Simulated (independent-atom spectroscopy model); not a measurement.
# Sr₄CaPr₂Cu₄HgO₁₄: ion backscattering

Material: Sr₄CaPr₂Cu₄HgO₁₄, density 6.213 g/cm³ (from a DFT-relaxed cell). Calculated for a thin film: kinematic factor at the mean atomic weight, Rutherford cross section in the laboratory frame with L'Ecuyer screening, area = atoms × cross section. Energy loss, isotope splitting and nuclear resonances are left out, resolution is ideal, and atoms about as light as the ion give no peak.

Input settings:

```yaml
task: "rbs"
elements: ["Sr", "Ca", "Pr", "Cu", "Hg", "O"]
counts: [4, 1, 2, 4, 1, 14]
density: 6.213   # g/cm^3
ion: "Li"
ion_energy: 3.0   # MeV
scattering_angle: 170   # deg
```

Conditions: 3 MeV ⁷Li ions, scattering angle 170°.

```
energy (keV)  assignment  relative intensity  kinematic factor  cross section (b/sr)
         463           O                 8.6            0.1544                0.0552
        1486          Ca                 5.5            0.4955                 0.493
        1932          Cu                47.7            0.6440                  1.07
        2182          Sr                82.7            0.7272                  1.86
        2462          Pr               100.0            0.8205                  4.50
        2611          Hg                91.6            0.8703                  8.25
```
